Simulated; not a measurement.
Er$_{3}$Si$_{5}$:
```
Er3Si5
1.0
    6.59838     0.00000     0.00000
   -3.29919     5.71436     0.00000
    0.00000     0.00000     4.17234
Er Si
3 5
Direct
  0.00000   0.64197   0.00000
  0.64197   0.00000   0.00000
  0.35803   0.35803   0.00000
  0.66667   0.33333   0.50000
  0.33333   0.66667   0.50000
  0.00000   0.27490   0.50000
  0.27490   0.00000   0.50000
  0.72510   0.72510   0.50000
```
Starting moments (μB, in the order of the atoms Er Er Er Si Si Si Si Si): 2.6 2.6 2.6 0.0 0.0 0.0 0.0 0.0.

Relaxed with PBE.

**Question.** Which orbitals make up the states near the Fermi level at the PBE level (PAW)?

**Answer.** Within 0.5 eV of the Fermi level: Er 4f 79 %, Er 5d 10 %, Si 3p 8 %. Projections are on Löwdin-orthogonalised atomic valence shells; empty p or d shells of many metals are not among them.

**Question.** Tabulate the density of states.

**Answer.** States/eV per cell of 8 atoms, in 0.25 eV bins, energy from the Fermi level.

```tsv
E (eV)	total	Er 4f	Si 3p	Er 5d
-7.85	1.15	0.01	0.28	0.25
-7.60	0.34	0.00	0.09	0.07
-7.35	0.67	0.01	0.18	0.14
-7.10	1.88	0.02	0.59	0.38
-6.85	1.72	0.02	0.58	0.32
-6.60	1.56	0.02	0.56	0.26
-6.35	1.18	0.02	0.45	0.17
-6.10	0.61	0.01	0.24	0.09
-5.85	0.79	0.01	0.36	0.14
-5.60	2.48	0.04	1.05	0.50
-5.35	2.52	0.05	1.10	0.46
-5.10	2.31	0.06	1.06	0.38
-4.85	1.42	0.03	0.74	0.22
-4.60	1.15	0.01	0.74	0.18
-4.35	1.58	0.03	1.02	0.23
-4.10	2.38	0.08	1.58	0.35
-3.85	3.67	0.21	2.50	0.52
-3.60	5.31	0.65	3.40	0.72
-3.35	14.07	9.95	3.02	0.68
-3.10	26.14	22.91	2.35	0.54
-2.85	4.87	2.34	1.76	0.44
-2.60	4.71	1.38	2.04	0.69
-2.35	43.72	39.02	2.82	1.20
-2.10	12.96	6.55	3.84	1.81
-1.85	5.78	0.76	3.00	1.44
-1.60	5.91	0.75	2.98	1.68
-1.35	6.86	1.64	2.81	1.92
-1.10	38.41	33.78	2.18	2.00
-0.85	14.64	10.50	1.98	1.79
-0.60	4.81	1.24	1.62	1.62
-0.35	3.33	0.90	1.01	1.20
-0.10	8.22	5.76	0.95	1.24
0.15	28.21	26.34	0.76	0.92
0.40	3.01	1.31	0.63	0.88
0.65	2.38	0.17	0.74	1.14
0.90	3.62	0.29	1.10	1.61
1.15	4.74	0.26	1.52	2.03
1.40	3.82	0.19	1.35	1.55
1.65	4.00	0.11	1.35	1.77
1.90	3.42	0.07	1.12	1.46
2.15	4.00	0.05	1.30	1.66
2.40	5.09	0.05	1.47	2.30
2.65	5.30	0.04	1.44	2.50
2.90	5.35	0.03	1.30	2.68
3.15	5.30	0.02	1.11	2.60
3.40	5.76	0.02	1.15	2.89
3.65	7.00	0.01	1.37	3.54
3.90	7.28	0.01	1.34	3.87
4.15	7.04	0.01	1.32	3.75
4.40	6.83	0.01	1.38	3.43
4.65	7.04	0.01	1.37	3.48
```

Space group P-62m. The start of the workflow was typed in or built on a structure type; neither database checked (COD, Materials Project) lists it. Its standing as an ambient phase is unchecked. The PBE relaxation kept the symmetry of its start; its stability against distortions is not shown here. Spin order of the final state: ferromagnetic, the only order run, not a proven ground state. Caveat: open 4f shells can settle in a state that is not the lowest. Other orbital occupations within this spin state were not tried. No Hubbard U is applied: plain PBE leaves the partly filled Er 4f bands at the Fermi level, a known failure for localised 4f shells, whose filled and empty states in erbium metals really lie well away from it. Spin–orbit coupling is left out wherever it is not named.

Potentials: the earlier of the program's two PAW sets.
